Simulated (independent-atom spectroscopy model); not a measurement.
Simulated ion backscattering from a thin film (Rutherford cross sections with L'Ecuyer screening, mean atomic weights, no energy loss or resonances); ideal resolution, and atoms about as light as the ion give no peak. Conditions: 3 MeV ⁷Li ions, scattering angle 150°.

Task: Which composition gives this spectrum?

```csv
energy (keV),relative intensity
515,2.0
1858,9.0
2647,100.0
```

In this model the signal per atom, relative to the largest, is 0.00650 for the peak at 515, 0.0896 for the peak at 1858, 1.00 for the peak at 2647.

A. Mn₂Bi₂O₃
B. Mn₇BiO₁₂
C. Mn₂Bi₃O₇
D. MnBiO₃

Result: D. Assignments: 515 O, 1858 Mn, 2647 Bi. Intensity over signal per atom gives O 2.0/0.00650 ≈ 300, Mn 9.0/0.0896 ≈ 100, Bi 100.0/1.00 ≈ 100, in the ratio 3 : 1 : 1.
